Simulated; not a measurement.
A starting guess for HgI₂:

```yaml
crystal:
  lattice:
    - [7.01997, 0.00000, 0.00000]
    - [0.00000, 7.01997, 0.00000]
    - [0.00000, 0.00000, 4.52090]
  atoms:
    - { symbol: Hg, position: [0.00000, 0.00000, 0.00000] }
    - { symbol: Hg, position: [0.50000, 0.50000, 0.50000] }
    - { symbol: I, position: [0.30496, 0.30496, 0.00000] }
    - { symbol: I, position: [0.80496, 0.19504, 0.50000] }
    - { symbol: I, position: [0.19504, 0.80496, 0.50000] }
    - { symbol: I, position: [0.69504, 0.69504, 0.00000] }
```

Problem. What pressure and largest force component does PBE (plane waves, PAW) find here?

Solution. 2.3 GPa and 0.09 eV/Å.

Problem. Cell and atoms are relaxed under the start's symmetry. What changes?

Solution. The volume grows by 19.2 % and the energy changes by -47 meV/atom; space group P4_2/mnm. Structure at the end of this first relaxation, on a coarse k-mesh:
```yaml
crystal:
  lattice:
    - [7.88142, 0.00000, 0.00000]
    - [0.00000, 7.88142, 0.00000]
    - [0.00000, 0.00000, 4.27421]
  atoms:
    - { symbol: Hg, position: [0.00000, 0.00000, 0.00000] }
    - { symbol: Hg, position: [0.50000, 0.50000, 0.50000] }
    - { symbol: I, position: [0.31863, 0.31863, 0.00000] }
    - { symbol: I, position: [0.81863, 0.18137, 0.50000] }
    - { symbol: I, position: [0.18137, 0.81863, 0.50000] }
    - { symbol: I, position: [0.68137, 0.68137, 0.00000] }
```

A made-up cell: these elements were put on the sites of a structure type; neither database checked (COD, Materials Project) lists it. COD files the formula under space group No. 36, 137, 141, 142, so this cell is another polymorph or a model. Its standing as an ambient phase is unchecked. The cell was relaxed with PBE under the symmetry of its start; whether a distortion lowers the energy is not shown. Scalar-relativistic: spin–orbit coupling is off unless named, which matters more the heavier the elements.

Potentials: the later of the program's two PAW sets.
